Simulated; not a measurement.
BaF2 (P6_3/mmc), relaxed with r²SCAN (plane waves, PAW): a = b = 4.403 Å, c = 6.008 Å, α = β = 90.00°, γ = 120.00°.

```
Item                  Value
--------------------  -----
gap (eV)               6.65
B₀ by P(V) fit (GPa)   57.3
```

### Question
The same phase is relaxed and computed with HSE06 in the same code. What are the cell and these values now?

### Answer
a = 4.3908 Å, b = 4.3908 Å, c = 6.1815 Å, α = 90.00°, β = 90.00°, γ = 120.00°.

gap (eV): 8.18
B₀ by P(V) fit (GPa): 46.6

Not the usual ambient phase: BaF2, P6_3/mmc (Ba on 2c, F on 2a, F on 2d). All cells were relaxed under the symmetry of their starts (and spin orders); stability against distortions was not tested throughout. Spin–orbit coupling is left out wherever it is not named.

Potentials: the later of the program's two PAW sets.

The program is a plane-wave DFT code.
